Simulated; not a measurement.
## Barrier materials for tunnel junctions

For a tunnel junction or a leaky gate film, the slowest evanescent state at the electrodes' Fermi level sets the resistance.

The yardstick is α-quartz SiO2. The Fermi level is put at mid-gap. Of the planes computed for each crystal, the one with the slowest decay is listed. Wanted: the thickness for 6 decades of attenuation, and how many decades a 2.0 nm film gains over the reference.

Levels of theory (unnamed code with an older set of its potentials): plane, in the cell as filed, gap, decay constant k, slowest state: r²SCAN, complex band structure, on cells taken as filed or relaxed beforehand.

Model: decades per nm = 2k × 10 Å/ln 10 = 8.686 k; thickness = 6/(decades per nm); extra decades of a 2.0 nm film = 2.0 × (row − reference).

| crystal | plane, in the cell as filed | gap on the mesh (eV) | k at mid-gap (1/Å) | planes computed | slowest state | decades per nm | thickness (nm) | decades beyond the reference |
|---|---|---|---|---|---|---|---|---|
| HfO2 (Pnma, oP12) | (110) | 3.98 | 0.374 | 4 | at Γ | 3.249 | 1.85 | −2.1 |
| α-quartz SiO2, reference | (111) | 6.61 | 0.496 | 2 | at Γ | 4.308 | 1.39 | 0.0 |
| BaH2 (Pnma, oP12) | (100) | 3.35 | 0.387 | 2 | off Γ | 3.361 | 1.79 | −1.9 |
| CaH2 (Pnma, oP12) | (001) | 3.51 | 0.362 | 3 | at Γ | 3.144 | 1.91 | −2.3 |

Whether these are the forms stable at ambient conditions was not checked: BaH2 (Pnma, oP12); CaH2 (Pnma, oP12). No claim is made that these are known or stable phases: HfO2 (Pnma, oP12). Cells under pressure at the level used (negative: too large): HfO2 (Pnma, oP12) −3 GPa. Spin–orbit coupling is left out unless named; no shift is given for HfO2 (Pnma, oP12), BaH2 (Pnma, oP12).

Worked for BaH2 (Pnma, oP12):

decades per nm: 8.686 × 0.387 = 3.361; thickness: 6/3.361 = 1.79 nm; decades beyond the reference: 2.0 × (3.361 − 4.308) = −1.9.

Arithmetic for α-quartz SiO2:

1. decades per nm: 8.686 × 0.496 = 4.308
2. thickness: 6/4.308 = 1.39 nm

In order of decades per nm, highest first: α-quartz SiO2 (4.308 ± 0.26), BaH2 (Pnma, oP12) (3.361 ± 0.20) ≈ HfO2 (Pnma, oP12) (3.249 ± 0.19) ≈ CaH2 (Pnma, oP12) (3.144 ± 0.19). The ± follows from allowances picked for this note (decay constant k 6 %), carried to first order and added in quadrature; ≈ joins neighbours closer than their two ± added in quadrature. 0 of the 3 others clearly beat the reference on this figure.

The gaps are the functional's own, as a rule smaller than measured ones, and k shrinks with them; planes not computed could decay more slowly; interface matching and symmetry filtering by the electrodes are not included. Where several phases of a formula are at hand, those over 0.1 eV/atom above the lowest were not drawn (by r²SCAN where it compared them, else by the largest value; a layered or molecular lowest phase counts only with a dispersion term); other phases could lie lower still. Crystals of Pb, Bi, Tl or Hg, those whose gap spin–orbit coupling moves by over 0.3 eV, and those of Te, I or Sb with no such test at hand were not drawn. Values belong to the structures named, which need not be the stable ones; other polymorphs differ. The rows are a sample and no shortlist: familiar crystals first, some related and some not, whatever their agreement with measurement; tables with many equal figures were not kept. Limits of the draw: gap over 1 eV, no layered crystals, primitive or conventional cells alone; no unfamiliar magnets, and cubic perovskites only if shown or known to be stable. As a rule kept out of such tables: 4f compounds, open-shell compounds run without a Hubbard term, cells found unstable in the tests at hand, cells close to a higher symmetry, and runs set to a pressure or over 12 % in volume from the crystal's fullest run.
